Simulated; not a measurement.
Sn (beta-Sn type, space group I4_1/amd)

```
CELL_PARAMETERS angstrom
     -2.91651     2.91651     1.57919
      2.91651    -2.91651     1.57919
      2.91651     2.91651    -1.57919
ATOMIC_POSITIONS crystal
  Sn 0.75000 0.25000 0.50000
  Sn 0.00000 0.00000 0.00000
```

In each cell atom 1 (Sn, nearest neighbour Sn at 3.022 Å; its periodic images, 3.16 Å or more away, move with it) moves by s·(1.000, 0.000, 0.000) (along Cartesian x), the rest being held.

Level of theory: PBEsol (plane waves to 420 eV, PAW, scalar-relativistic). k mesh 13×13×13 (Γ-centred), Fermi-Dirac smearing 0.05 eV. E stands for the smeared free energy. Compression counts positive. With partly filled bands, energies and forces of such displacements shift with the k mesh and the smearing. F∥ is the force on the atom along that direction. F⊥ is the part of the force across the line. Sn was relaxed with its symmetry unable to fall. ΔE is measured from the undisplaced structure.

| s (Å) | ΔE (meV/cell) | |F⊥| (eV/Å) | F∥ (eV/Å) | P (GPa) |
|---|---|---|---|---|
| -0.300 | 192 | 0.292 | 1.410 | 2.1 |
| -0.240 | 118 | 0.182 | 1.047 | 1.3 |
| -0.180 | 65 | 0.100 | 0.745 | 0.7 |
| -0.120 | 28 | 0.043 | 0.480 | 0.3 |
| -0.060 | 7 | 0.011 | 0.234 | 0.1 |
| 0.000 | 0 | 0.000 | 0.000 | 0.0 |
| 0.060 | 7 | 0.011 | -0.234 | 0.1 |
| 0.120 | 28 | 0.043 | -0.480 | 0.3 |
| 0.180 | 65 | 0.100 | -0.745 | 0.7 |
| 0.240 | 118 | 0.182 | -1.047 | 1.3 |
| 0.300 | 192 | 0.292 | -1.410 | 2.1 |

Read from the data:

- Energy at s = 0.300 Å: 192 meV/cell
- Force along the line at s = -0.300 Å: 1.41 eV/Å
- Symmetry of the curve: even: the same for both signs
- Shape of the curve: a single well with its minimum at or next to zero displacement
- Force constant k = d²E/ds² at s = 0 (finite differences): 3.86 eV/Å²
- Harmonic estimate at the end of the scan: ½ks² = 174 meV/cell against the computed 192 meV/cell, so the well is stiffer than harmonic there

(A displaced cell: forces are minus the slopes of the energy, force constants its curvatures, and phonons follow from these.)
